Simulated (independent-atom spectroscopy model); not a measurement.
Model calculation of the refractive index n = 1 − δ + i β from Henke atomic scattering factors, independent atoms; the tables cover 30 eV to 30 keV.

The intended calculation: Li₅Nb₂Fe₅O₁₂, density 4.745 g/cm³, photon energy 8047.8 eV.

Task: This was typed. What does the program do?

```yaml
formula: Li5Nb2Fe5O12
density: 4745   # g/cm3
photon_energy: 8047.8   # eV
```

Result: It runs and returns δ = 1.397e-02, β = 9.424e-04. The density was typed in kg/m³, 1000 times too large, and δ and β scale with it. The sound input gives δ = 1.397e-05 and β = 9.424e-07.
